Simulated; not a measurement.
SnS in space group Pnma (No. 62; Sn on 4c, S on 4c) under volume change, DFT-PBE+D3(BJ) with PAW potentials, shape and atoms relaxed at each volume.

```
V (Å³/atom)  E − E(relaxed) (meV/atom)  P (GPa)
-----------  -------------------------  -------
21.640                            27.6     4.64
22.354                            11.3     2.75
23.067                             2.6     1.22
23.781                             0.0     0.00
24.494                             2.2    -0.95
25.208                             8.1    -1.63
25.921                            16.3    -1.97
```

What does a third-order Birch–Murnaghan fit give for V₀, B₀ and B′?

V₀ = 23.78 Å³/atom, B₀ = 34.1 GPa, B′ = 8.2.

The cell was relaxed with PBE+D3(BJ) under the symmetry of its start. Spin–orbit coupling is left out wherever it is not named.

Potentials: the later of the program's two PAW sets.
